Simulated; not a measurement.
HfO2:
```
CELL_PARAMETERS angstrom
      5.04570     0.00000     0.00000
      0.00000     9.98148     0.00000
      0.00000     0.00000     5.21790
ATOMIC_POSITIONS crystal
  Hf 0.75422 0.11530 0.46430
  Hf 0.24578 0.88470 0.53570
  Hf 0.74578 0.88470 0.96430
  Hf 0.25422 0.11530 0.03570
  Hf 0.25422 0.38470 0.53570
  Hf 0.74578 0.61530 0.46430
  Hf 0.24578 0.61530 0.03570
  Hf 0.75422 0.38470 0.96430
  O  0.99747 0.47678 0.26159
  O  0.00253 0.52322 0.73841
  O  0.50253 0.52322 0.76159
  O  0.49747 0.47678 0.23841
  O  0.49747 0.02322 0.73841
  O  0.50253 0.97678 0.26159
  O  0.00253 0.97678 0.23841
  O  0.99747 0.02322 0.76159
  O  0.62775 0.29034 0.62496
  O  0.37225 0.70966 0.37504
  O  0.87225 0.70966 0.12496
  O  0.12775 0.29034 0.87504
  O  0.12775 0.20966 0.37504
  O  0.87225 0.79034 0.62496
  O  0.37225 0.79034 0.87504
  O  0.62775 0.20966 0.12496
```

Relaxed with PBEsol. Special points in fractions of this cell's reciprocal vectors: Γ (0.000, 0.000, 0.000); X (0.500, 0.000, 0.000); S (0.500, 0.500, 0.000); Y (0.000, 0.500, 0.000); Z (0.000, 0.000, 0.500); U (0.500, 0.000, 0.500); R (0.500, 0.500, 0.500); T (0.000, 0.500, 0.500).

Q: List the band energies nearest the valence-band maximum at these points for plane-wave PAW PBEsol.

A: In eV from the valence-band maximum; about four levels below and three above (degenerate sets whole), none deeper than 8.9 eV; points with the same levels are listed once.

```tsv
k	below	above
Γ	-0.17 -0.12 -0.04 0.00	4.48 4.92 5.01
X	-0.19 -0.19 -0.16 -0.16	4.35 4.35 5.04 5.04
S	-0.23 -0.23 -0.23 -0.23	4.64 4.64 4.64 4.64
Y	-0.11 -0.11 -0.06 -0.06	4.76 4.76 4.81 4.81
Z	-0.40 -0.40 -0.22 -0.22	4.81 4.81 5.19 5.19
U	-0.46 -0.46 -0.46 -0.46	4.66 4.66 4.66 4.66
R	-0.62 -0.62 -0.62 -0.62	4.84 4.84 4.84 4.84
T	-0.37 -0.37 -0.37 -0.37	4.87 4.87 4.87 4.87
```

Space group Pbca. The first step of the workflow began from a Materials Project structure, measured or hypothetical; the Crystallography Open Database files this formula in space group No. 61, but the cells were not matched. It is not the phase usual at ambient conditions (space group No. 14, 29). The cell was relaxed with PBEsol under the symmetry of its start; its stability against distortions is not shown here. No spin polarisation was allowed. Spin–orbit coupling is left out wherever it is not named.

Potentials: the later of the program's two PAW sets.
